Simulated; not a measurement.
**Mg₄Te₃Se: energy from the work of forces and stress**

```
Mg Te Se
1.0
     4.48738    0.00000    0.00000
     0.00000    4.48738    0.00000
     0.00000    0.00000   12.63803
Mg Te Se
4 3 1
Direct
  0.50000 0.00000 0.60787
  0.00000 0.50000 0.39213
  0.50000 0.00000 0.13068
  0.00000 0.50000 0.86932
  0.50000 0.50000 0.26162
  0.00000 0.00000 0.00000
  0.50000 0.50000 0.73838
  0.00000 0.00000 0.50000
```

All numbers below come from DFT PBEsol, scalar-relativistic, plane waves, PAW.

Cutoff 420 eV; k points 6×6×2 on the computed 8-atom cell (Γ-centred); Gaussian smearing, width 0.02 eV; no spin polarisation.

At the start the stress (GPa, compression positive, xx yy zz yz xz xy) is -0.45 -0.45 -0.51 0.00 0.00 0.00 and the forces (eV/Å) are Mg1 (0.00, 0.00, 0.01); Mg2 (0.00, 0.00, -0.01); Mg3 (0.00, 0.00, 0.03); Mg4 (0.00, 0.00, -0.03); Te5 (0.00, 0.00, 0.00); Te6 (0.00, 0.00, 0.00); Te7 (0.00, 0.00, 0.00); Se8 (0.00, 0.00, 0.00). Each variant moves atoms by u and then strains the cell by ε, so an atom ends at (r + u)(1 + ε); shears are tensor components, each standing twice in ε. The starting volume is 254.49 Å³.

Variant 1: no strain, moves (Å) Te5 (-0.067, 0.028, 0.053). There the stress is -0.23 -0.61 -0.49 -0.08 -0.26 0.01 GPa and the forces (eV/Å) are Mg1 (0.00, 0.00, -0.02); Mg2 (-0.30, 0.00, 0.17); Mg3 (-0.02, 0.09, 0.17); Mg4 (0.00, 0.00, -0.06); Te5 (0.36, -0.12, -0.35); Te6 (-0.01, 0.01, 0.03); Te7 (0.00, 0.00, 0.02); Se8 (-0.02, 0.01, 0.03).

Variant 2: strain (xx yy zz yz xz xy, %) -3.04 0.84 2.08 -0.88 -0.56 -0.10, moves (Å) Mg1 (0.000, 0.015, 0.067); Mg2 (0.035, 0.052, -0.062); Mg3 (0.036, -0.007, -0.022); Mg4 (-0.049, -0.062, 0.004); Te5 (-0.009, 0.014, -0.020); Te6 (0.002, -0.016, -0.040); Te7 (0.030, 0.006, 0.028); Se8 (-0.046, -0.002, 0.044). There the stress is 1.31 -1.42 -0.50 0.42 0.31 -0.01 GPa and the forces (eV/Å) are Mg1 (-0.12, -0.11, -0.01); Mg2 (-0.18, -0.15, 0.59); Mg3 (-0.08, -0.01, 0.16); Mg4 (0.43, 0.08, 0.17); Te5 (0.13, 0.00, -0.36); Te6 (0.05, -0.07, 0.02); Te7 (-0.46, 0.10, -0.20); Se8 (0.22, 0.16, -0.36).

Variant 3: strain (xx yy zz yz xz xy, %) 0.37 0.37 -2.31 0.17 -0.17 -2.00, moves (Å) Mg1 (0.005, 0.036, -0.081); Mg2 (0.036, 0.005, 0.081); Mg3 (0.035, -0.095, -0.023); Mg4 (-0.095, 0.035, 0.023); Te5 (-0.008, 0.055, -0.133); Te6 (-0.026, -0.026, 0.000); Te7 (0.055, -0.008, 0.133); Se8 (-0.002, -0.002, 0.000). There the stress is 0.52 0.52 0.45 -0.48 0.48 0.41 GPa and the forces (eV/Å) are Mg1 (0.02, -0.10, 0.83); Mg2 (-0.10, 0.02, -0.83); Mg3 (-0.26, 0.89, -0.37); Mg4 (0.89, -0.26, 0.37); Te5 (0.09, -0.97, 1.18); Te6 (0.28, 0.28, 0.00); Te7 (-0.97, 0.09, -1.18); Se8 (0.05, 0.05, 0.00).

Variant 4: strain (xx yy zz yz xz xy, %) 4.72 4.72 4.19 -2.00 2.00 -1.61, moves (Å) Mg1 (-0.254, 0.145, 0.037); Mg2 (0.145, -0.254, -0.037); Mg3 (-0.074, -0.066, 0.093); Mg4 (-0.066, -0.074, -0.093); Te5 (-0.094, 0.007, 0.228); Te6 (0.049, 0.049, 0.000); Te7 (0.007, -0.094, -0.228); Se8 (0.286, 0.286, 0.000). There the stress is -1.89 -1.89 -1.66 0.46 -0.46 0.56 GPa and the forces (eV/Å) are Mg1 (1.13, -1.47, -0.28); Mg2 (-1.47, 1.13, 0.28); Mg3 (0.15, 0.12, 0.04); Mg4 (0.12, 0.15, -0.04); Te5 (1.67, 0.13, -1.53); Te6 (-0.26, -0.26, 0.00); Te7 (0.13, 1.67, 1.53); Se8 (-1.47, -1.47, 0.00).

Estimate each change of free energy from forces and stresses by the trapezoid rule along the path (r + tu)(1 + tε), t from 0 to 1, and compare with the computed change.

The derivative of the energy along the path is −F·u(1 + tε) for the atoms and −V σ(1 + tε)⁻¹ : ε for the cell, with F, σ and V taken at t (σ positive in compression; 1 eV/Å³ = 160.2 GPa). Averaging t = 0 and t = 1 gives, in meV per atom:
```
variant work on atoms work on cell sum computed
      1            2.9           0.0    2.9       2.8
      2            7.7           7.3   15.0      14.9
      3           46.5           1.8   48.2      45.7
      4          188.8          38.5  227.3     244.8
```

The rule is exact for a quadratic energy surface and overshoots a term ct³ by c/2, so the difference between the last two columns measures the net anharmonic part along the path (terms of opposite sign can cancel, and the finite basis adds a little): 0 to 7 % here.

Cost: 5 runs of about 2.6 core-minutes in all, on Intel Xeon Platinum 8488C (Sapphire Rapids) (shared hosts).